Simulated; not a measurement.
**How far is this AlCu2 from the hull?**

Method: DFT PBE, scalar-relativistic, plane waves, PAW. All cells share a 420 eV cutoff and Γ-centred k meshes spaced at most about 0.3 Å⁻¹ (about 0.25 or finer for metals, 2π included). No spin polarisation.

Energies over the elements count from the elements' standard structures at the same level, with no fitted energy shifts.

Temperature and zero-point effects are left out.

The competitors are the elements and 6 reference phases of this chemical system (from databases or known types: Al2Cu, Al3Cu, Al3Cu2, Al4Cu9, AlCu, AlCu3), relaxed at the same level; other known phases may be missing.

The candidate was reached from: CuI2 type (P4/mmm).

```cif
data_structure
_symmetry_space_group_name_H-M 'P4/mmm'
_symmetry_Int_Tables_number 123
_cell_length_a 4.7988
_cell_length_b 4.7988
_cell_length_c 2.5058
_cell_angle_alpha 90.000
_cell_angle_beta 90.000
_cell_angle_gamma 90.000
_cell_volume 57.71
loop_
_atom_site_label
_atom_site_type_symbol
_atom_site_symmetry_multiplicity
_atom_site_Wyckoff_symbol
_atom_site_fract_x
_atom_site_fract_y
_atom_site_fract_z
_atom_site_occupancy
Al1 Al 1 a 0.00000 0.00000 0.00000 1
Cu1 Cu 2 f 0.00000 0.50000 0.00000 1
```

Question: Into what would it decompose?

Answer: Its formation energy is 0.631 eV/atom. The lowest competing mixture at this composition is this:

```
 phase      space group             source  share of atoms  ΔE_f (eV/atom)
  AlCu      P-1 (No. 2)  Materials Project          0.1333          -0.220
Al4Cu9  P-43m (No. 215)  Materials Project          0.8667          -0.217
```

The mixture lies at -0.217 eV/atom, and the candidate lies 0.85 eV/atom above it. The candidate matches no cell in the subsets of the Crystallography Open Database and the Materials Project at hand. The margin is far too high for a likely synthesis.
